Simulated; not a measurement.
Relaxed-ion elastic tensor of GdScO3 in space group Pnma (No. 62; O on 4c, Sc on 4b, O on 8d, Gd on 4c) in GPa (Voigt order), plane-wave PAW r²SCAN; density 6.64 g/cm³, 12.51 Å³ per atom.

```
 326   122   130   0.0   0.0   0.0
 122   249   115   0.0   0.0   0.0
 130   115   298   0.0   0.0   0.0
 0.0   0.0   0.0  86.0   0.0   0.0
 0.0   0.0   0.0   0.0  85.4   0.0
 0.0   0.0   0.0   0.0   0.0   106
```

Is the crystal mechanically stable?

Yes: the smallest eigenvalue of C is 85.4 GPa.

Work out the Voigt, Reuss and Hill averages.

K_V = 179, K_R = 176, K_H = 177; G_V = 89.1, G_R = 87.9, G_H = 88.5 GPa.

Give Young's modulus, Poisson's ratio, Pugh's ratio and the universal anisotropy index.

E = 9KG/(3K + G) = 228 GPa; ν = 0.29; K/G = 2.00 (ductile by the Pugh limit of 1.75); A_U = 5G_V/G_R + K_V/K_R − 6 = 0.09.

Estimate the sound speeds and the Debye temperature.

v_l = √((K + 4G/3)/ρ) = 6670 m/s, v_t = √(G/ρ) = 3650 m/s, mean 4070 m/s; Θ = (h/k)(3n/4πV)^(1/3) v_m = 522 K.

Solve the Christoffel equation for the three sound speeds along x, y, z.

Eigenvalues of C_ijkl n_j n_l equal ρv². In km/s, slowest first: x 3.59, 3.99, 7.01; y 3.60, 3.99, 6.12; z 3.59, 3.60, 6.70.

How much does each axis shrink under pressure?

Linear compressibilities β_i = Σ_j S_ij (j = 1 to 3): x 1.4, y 2.5, z 1.8 per TPa.

The cell was relaxed with r²SCAN under the symmetry of its start. The final state is ferromagnetic, chosen from 3 collinear starts compared on coarse meshes (ties went to the first, and starts can fall back to one state), not a proven ground state. Caveat: open 4f shells can settle in a state that is not the lowest. Other orbital occupations within this spin state were not tried. No Hubbard U is applied. Spin–orbit coupling is left out wherever it is not named.

Potentials: the later of the program's two PAW sets.
